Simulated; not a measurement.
CaF₂:
```
CaF2
1.0
    5.90341     0.00000     0.00000
    0.00000     3.56420     0.00000
    0.00000     0.00000     6.95220
Ca F
4 8
Cartesian
  1.47890   0.89105   6.19893
  4.42451   2.67315   0.75327
  1.47280   2.67315   2.72283
  4.43060   0.89105   4.22937
  2.84371   0.89105   1.13128
  3.05969   2.67315   5.82092
  0.10799   2.67315   4.60739
  5.79542   0.89105   2.34482
  3.79022   2.67315   2.94978
  2.11318   0.89105   4.00242
  5.06489   0.89105   6.42588
  0.83852   2.67315   0.52632
```

Relaxed with PBEsol. Special points in fractions of this cell's reciprocal vectors: Γ (0.000, 0.000, 0.000); X (0.500, 0.000, 0.000); S (0.500, 0.500, 0.000); Y (0.000, 0.500, 0.000); Z (0.000, 0.000, 0.500); U (0.500, 0.000, 0.500); R (0.500, 0.500, 0.500); T (0.000, 0.500, 0.500).

Question: List the band energies nearest the valence-band maximum at these points for DFT-PBEsol with PAW potentials.

Answer: In eV from the valence-band maximum; about four levels below and three above (degenerate sets whole), none deeper than 8.9 eV; points with the same levels are listed once.

```csv
k,below,above
Γ,-0.29 -0.11 -0.08 0.00,7.71 7.99 8.50
X,-0.35 -0.35 -0.12 -0.12,8.56 8.56 8.94 8.94
S,-0.29 -0.29 -0.29 -0.29,9.13 9.13 9.13 9.13
Y,-0.35 -0.35 -0.25 -0.25,8.84 8.84 9.18 9.18
Z,-0.27 -0.27 -0.18 -0.18,8.53 8.53 8.61 8.61
U,-0.36 -0.36 -0.17 -0.17,8.80 8.80 9.00 9.00
R,-0.26 -0.26 -0.26 -0.26,9.14 9.14 9.14 9.14
T,-0.34 -0.34 -0.34 -0.34 -0.25 -0.25,8.81 8.81 9.04 9.04
```

Space group Pnma. The first step of the workflow began from a Materials Project structure, measured or hypothetical; the Crystallography Open Database copy checked does not list it. It is not the phase usual at ambient conditions (space group No. 225). The PBEsol relaxation kept the symmetry of its start; its stability against distortions is not shown here.

Potentials: the earlier of the program's two PAW sets. The files were generated under PBE; for other functionals the program regenerates the frozen cores, and for LDA and PBEsol the local potential too.
